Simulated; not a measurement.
## LuAl2, a known structure type with other elements, at an estimated volume

```xyz
6
Lattice="0.0000 3.9114 3.9114 3.9114 0.0000 3.9114 3.9114 3.9114 0.0000" Properties=species:S:1:pos:R:3 pbc="T T T"
Al    4.8893    4.8893    4.8893
Al    4.8893    2.9336    2.9336
Al    2.9336    2.9336    4.8893
Al    2.9336    4.8893    2.9336
Lu    0.0000    0.0000    0.0000
Lu    1.9557    1.9557    1.9557
```

Single point with r2SCAN, no spin polarisation. Cutoff 500 eV, PAW datasets, 8×8×8 Γ-centred k mesh, fermi-dirac filling (width 0.1 eV).

- Forces: The forces vanish by the symmetry of the sites.
- Electronic structure: It is a metal, with about 3.3 states/eV a cell as the mean within 0.25 eV of the Fermi level, mostly Lu d (55 %) and Al p (33 %).
- Stress: The pressure is -3.8 GPa (compression positive), so with the atoms held at these fractions the cell would first shrink.
- Formation energy: -0.54 eV an atom against the elements' usual phases (free molecules for gases, crystals otherwise, with no correction for O₂ or N₂), so it is bound against them; other compounds may still compete. Relaxing would lower it.

Origin: a known structure type with other elements, at an estimated volume, so it need not be a known compound.

Cost: 51 s on 1 thread of Intel(R) Xeon(R) Platinum 8488C (Sapphire Rapids), with other jobs on the host, peak memory 0.9 GiB (start from a saved density). The time holds forces, stress, Bader, DOS, bands, ELF.
